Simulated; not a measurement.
With r²SCAN in a plane-wave PAW code, CuI in the wurtzite structure (P6_3mc) relaxes to a = 4.245 Å, c = 7.003 Å. Cu has 4 nearest neighbours from 2.60 Å (tetrahedral); I has 4 nearest neighbours from 2.60 Å (tetrahedral). Against the elements it lies at -0.19 eV/atom, with no fitted shifts.

It is gapped at this level: 1.72 eV (direct). The valence maximum lies at Γ and the conduction minimum at Γ. Gap from r²SCAN with spin–orbit coupling: 1.57 eV. The electron mass is 0.16, 0.19, 0.19 mₑ (principal values).

The bulk modulus is 43.4 GPa. Bader charges are Cu +0.38, I -0.38 e.

The first step of the workflow began from a Materials Project structure, measured or hypothetical; the Crystallography Open Database files this formula in space group No. 186, but the cells were not matched. It is not the phase usual at ambient conditions (space group No. 216). The r²SCAN relaxation kept the symmetry of its start; its stability against distortions is not shown here. The run is not spin-polarised. The references are the lowest solids computed at this level, not always the standard phases. Spin–orbit coupling is left out wherever it is not named.

Potentials: the later of the program's two PAW sets.
